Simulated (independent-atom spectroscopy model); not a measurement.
# ScSi₂: ion backscattering

Material: ScSi₂, density 3.741 g/cm³ (from a cell in the Crystallography Open Database). Calculated for a thin film: kinematic factor at the mean atomic weight, Rutherford cross section in the laboratory frame with L'Ecuyer screening, area = atoms × cross section. Energy loss, isotope splitting and nuclear resonances are left out, resolution is ideal, and atoms about as light as the ion give no peak.

Conditions: 0.1 MeV ¹H ions, scattering angle 160°.

| energy (keV) | assignment | relative intensity | kinematic factor | cross section (b/sr) |
| --- | --- | --- | --- | --- |
| 87.0 | Si | 89.8 | 0.8701 | 26.5 |
| 91.7 | Sc | 100.0 | 0.9167 | 58.9 |

**Question.** How do the shares of the listed intensity compare with the atomic fractions?

**Answer.** Sc: 52.7 % of the intensity, 33.3 % of the atoms; Si: 47.3 % of the intensity, 66.7 % of the atoms. The Rutherford cross section grows roughly as Z².
